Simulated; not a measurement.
**LaH20: field gradients at two levels of theory**

Cell: a Materials Project structure (computed, not necessarily an observed phase) whose atoms were relaxed with PBE, the cell held.

Space group R-3m:H (No. 166); a = 7.3108, c = 13.1063 Å, γ = 120.00°.

| site | Wyckoff | site symmetry | x | y | z |
| --- | --- | --- | --- | --- | --- |
| La | 3a | -3m | 0.0000 | 0.0000 | 0.0000 |
| H2 | 6c | 3m | 0.0000 | 0.0000 | 0.1713 |
| H4 | 18h | .m | 0.8375 | 0.1625 | 0.4286 |
| H10 | 18h | .m | 0.7922 | 0.5844 | 0.4707 |
| H16 | 18f | .2 | 0.1149 | 0.3333 | 0.3333 |

One atom of each set is listed; the run and its k-mesh use a cell of 21 atoms with edges of 6.07, 6.07, 6.07 Å.

First run. The numbers come from a DFT calculation (PBE, plane waves and PAW, scalar-relativistic, 420 eV cutoff, Γ-centred 6×6×6 k-points, Fermi–Dirac smearing 0.05 eV).

```json
{"site": "La", "V_zz (10²¹ V/m²)": "-31.6", "η": "0.00"}
{"site": "H2", "V_zz (10²¹ V/m²)": "0.21", "η": "0.00"}
{"site": "H4", "V_zz (10²¹ V/m²)": "2.34", "η": "0.11"}
{"site": "H10", "V_zz (10²¹ V/m²)": "1.95", "η": "0.18"}
{"site": "H16", "V_zz (10²¹ V/m²)": "3.06", "η": "0.02"}
```

Second run. The same atoms and settings, except that the functional is r2SCAN and the cutoff is 500 eV.

Problem. Given the first result, estimate the second.

Solution. 

| site | V_zz | η | change of V_zz |
| --- | --- | --- | --- |
| La | -31.9 | 0.00 | -0.34 |
| H2 | 0.21 | 0.00 | 0.00 |
| H4 | 2.32 | 0.12 | -0.02 |
| H10 | 1.88 | 0.20 | -0.07 |
| H16 | 3.04 | 0.02 | -0.02 |

The largest change of V_zz is on La, from -31.6 to -31.9. In per cent, |V_zz| changes by +1 on La, -1 on H (all sites that start above 2).

The run finds no gap above 0.1 eV (a metal, or nearly one), so the gradients can move by 10 % or more with the k-mesh. Without spin–orbit coupling (the program notes it for La) the gradients can shift by some per cent, and by up to a factor of two, as the program warns.
For the second run: The largest force is 0.3 eV/Å, so the atoms aren't at the calculated equilibrium and relaxing them would move these values.

Run times: two timed runs behind this (inputs of 21 atoms) took 73 s of wall time each, on 2 threads of Intel Xeon at 2.5 GHz (Skylake/Cascade Lake). Launch command: `dft run input.yaml --threads 2 --pin off --max-ram 5120MiB --backend cpu --events-out ev --progress --plain --runs-dir out`. The hosts were shared, so the times are rough. The program was a development build.
